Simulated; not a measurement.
LaH$_{2}$:
```xyz
3
Lattice="0.0000 2.8304 2.8304 2.8304 0.0000 2.8304 2.8304 2.8304 0.0000" Properties=species:S:1:pos:R:3 pbc="T T T"
La     0.0000     0.0000     0.0000
H      4.2457     4.2457     4.2457
H      1.4152     1.4152     1.4152
```

Relaxed with plane-wave PAW PBE. Indices refer to the conventional cell of Fm-3m, a = 5.6609 Å, b = 5.6609 Å, c = 5.6609 Å, α = 90.00°, β = 90.00°, γ = 90.00°.

**Question.** Simulate the powder diffraction pattern (Cu Kα, λ = 1.54184 Å; lines above 1 %) up to 2θ = 90°.

**Answer.** Simulated powder pattern, Cu Kα, λ = 1.54184 Å (kinematic, ideal powder, no thermal factors, no anomalous dispersion; the 30 strongest lines at most, above 1 %, up to 2θ = 90°):

| 2θ (°) | d (Å) | I/Imax (%) | hkl |
|---|---|---|---|
| 27.29 | 3.268 | 100 | (111) |
| 31.61 | 2.830 | 49 | (200) |
| 45.31 | 2.001 | 39 | (220) |
| 53.70 | 1.707 | 45 | (311) |
| 56.30 | 1.634 | 13 | (222) |
| 66.01 | 1.415 | 6.2 | (400) |
| 72.83 | 1.299 | 18 | (331) |
| 75.04 | 1.266 | 16 | (420) |
| 83.70 | 1.156 | 13 | (422) |

The first step of the workflow began from a Materials Project structure, measured or hypothetical; the Crystallography Open Database files this formula in space group No. 225, but the cells were not matched. Its standing as an ambient phase is unchecked. Symmetry was held in the PBE relaxation; whether a distortion lowers the energy is not shown. Spin–orbit coupling is left out wherever it is not named.

Potentials: the later of the program's two PAW sets.
